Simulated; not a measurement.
**Is this GaGeO stable against decomposition?**

Computed with an electronic-structure code, DFT PBE, scalar-relativistic, plane waves, PAW. Settings: cutoff 420 eV, Γ-centred meshes spaced at most about 0.3 Å⁻¹, and about 0.25 Å⁻¹ or finer for metals (2π included), Gaussian smearing. No spin polarisation.

Energies over the elements count from the elements' standard structures at the same level (O₂ as a molecule), with no fitted energy shifts.

Temperature and zero-point effects are left out. In GaGeO P4/mmm an odd number of electrons in the primitive cell allows no gap without spin; a larger cell or a magnetic state could open one.

The competitors are the elements and 8 reference phases of this chemical system (from databases or known types: Ga2O, Ga2O3, Ga3Ge, Ga4GeO8, GaGe, GaGe3, GaO, GeO2), relaxed at the same level; other known phases may be missing.

The candidate was reached from: random cell.

Space group P4/mmm (No. 123). a = 2.888 Å, b = 2.888 Å, c = 5.444 Å, α = 90.00°, β = 90.00°, γ = 90.00°
```json
{"atom": "Ga", "site": "1c", "symmetry": "4/mmm", "x": "0.5000", "y": "0.5000", "z": "0.0000"}
{"atom": "Ge", "site": "1d", "symmetry": "4/mmm", "x": "0.5000", "y": "0.5000", "z": "0.5000"}
{"atom": "O", "site": "1a", "symmetry": "4/mmm", "x": "0.0000", "y": "0.0000", "z": "0.0000"}
```

The lowest competing mixture at this composition:

| phase | space group | source | share of atoms | ΔE_f (eV/atom) |
| --- | --- | --- | --- | --- |
| Ga | - | element | 0.1111 | -0.0013 |
| Ge | - | element | 0.3333 | -0.0032 |
| Ga2O3 | C2/m (No. 12) | Materials Project | 0.5556 | -1.823 |

The lowest database cells of Ga (-0.0013) and Ge (-0.0032) lie slightly below the reference, hence the non-zero entries.

**Question.** What are the hull's energy here, the candidate's formation energy and its margin?

**Answer.** The hull lies at -1.014 eV/atom, the weighted sum of the last column. The candidate has -0.459 eV/atom, which is 0.55 eV/atom above it. The candidate matches no cell in the subsets of the Crystallography Open Database and the Materials Project at hand. The margin is far too high for a likely synthesis.
